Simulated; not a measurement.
The relaxed structure here is a generated cell of W: the first start was made by placing the elements on the sites of a structure type, and the end was not matched to a known phase here, so it may be hypothetical. Known forms of W include space group No. 229.

A relaxed structure of W. Space group Fm-3m (No. 225), fcc (Cu type). All values below come from r2SCAN (plane waves to 500 eV, PAW, scalar-relativistic).

```cif
data_W4
_chemical_formula_sum 'W4'
_space_group_name_H-M_alt 'Fm-3m'
_space_group_IT_number 225
_space_group_name_Hall '-F 4 2 3'
_cell_length_a 4.01790
_cell_length_b 4.01790
_cell_length_c 4.01790
_cell_angle_alpha 90.000
_cell_angle_beta 90.000
_cell_angle_gamma 90.000
loop_
_atom_site_label
_atom_site_type_symbol
_atom_site_symmetry_multiplicity
_atom_site_Wyckoff_symbol
_atom_site_fract_x
_atom_site_fract_y
_atom_site_fract_z
_atom_site_occupancy
W1 W 4 a 0.00000 0.00000 0.00000 1
```
(The calculation used a cell of 1 atom; values per cell refer to that cell.)

For W, the volume per atom comes out as 16.22 Å³, the density comes out as 18.83 g/cm³ and the band gap is no gap (metallic). The density of states at the Fermi level is about 1.4 states/eV/atom (0.05 eV Fermi–Dirac broadening, 20×20×20 k-mesh). The shortest distances comes out as W–W 2.84 Å and the k-mesh is 20×20×20.

Band energies at high-symmetry points (eV from the Fermi level; labels of this space group; no spin-orbit coupling), from −5 eV up to 2.5 eV:

| point | energies |
|---|---|
| Γ | -0.60 -0.60 -0.60 |
| X | -4.85 |
| U | -4.61 -3.54 -0.21 |
| K | -4.61 -3.54 -0.21 |
| L | -0.77 -0.77 0.52 |
| W | -3.96 -2.21 -2.21 1.47 |

No spin polarisation in the result.

The run could not lose the symmetry of its start: the end is stationary, and may be a saddle point rather than a minimum.
